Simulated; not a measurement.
## Sn2Ir under strains and displacements

These are results of an electronic-structure code, DFT PBE, scalar-relativistic, plane waves, PAW, not measurements.

Settings: cutoff 420 eV, Γ-centred mesh 10×10×10 on the computed 3-atom cell, Gaussian smearing of 0.10 eV; no spin polarisation.

Reference cell:

```
CELL_PARAMETERS angstrom
0.00000 3.16900 3.16900
3.16900 0.00000 3.16900
3.16900 3.16900 0.00000
ATOMIC_POSITIONS crystal
Sn 0.25000 0.25000 0.25000
Sn 0.75000 0.75000 0.75000
Ir 0.00000 0.00000 0.00000
```

Each variant moves atoms of this cell by the vectors given, if any (Å), and then applies a symmetric strain (tensor components, Cartesian axes). The reference cell isn't relaxed at this level. Energies are per atom at zero smearing, counted from the lowest variant. Pressure is positive in compression.

1. no strain; moves: Sn2 (0.000, 0.000, 0.090)
2. strain (xx yy zz yz xz xy, %) -9.11 -0.11 -0.11 -4.44 -5.49 -5.49; moves: Sn1 (-0.014, -0.053, 0.046); Sn2 (0.014, -0.046, 0.053); Ir3 (0.000, 0.099, -0.099)
3. no strain; moves: Ir3 (0.045, 0.000, 0.000)

```json
{"result": "A", "ΔE (meV/atom)": "6.7", "P (GPa)": "5.98", "largest force (eV/Å)": "0.67"}
{"result": "B", "ΔE (meV/atom)": "0.0", "P (GPa)": "5.81", "largest force (eV/Å)": "0.40"}
{"result": "C", "ΔE (meV/atom)": "607.1", "P (GPa)": "35.41", "largest force (eV/Å)": "3.87"}
```

**Question.** Which variant gave which result?

**Answer.** A is 1, B is 3, C is 2. 

Spin–orbit coupling is left out, which can shift energies with elements as heavy as these.

Time and hardware: 3 timed runs behind this (PBE single point; inputs of 3 atoms) needed 15 to 31 s of wall time each, on one thread (processor not recorded). The program was a development build.
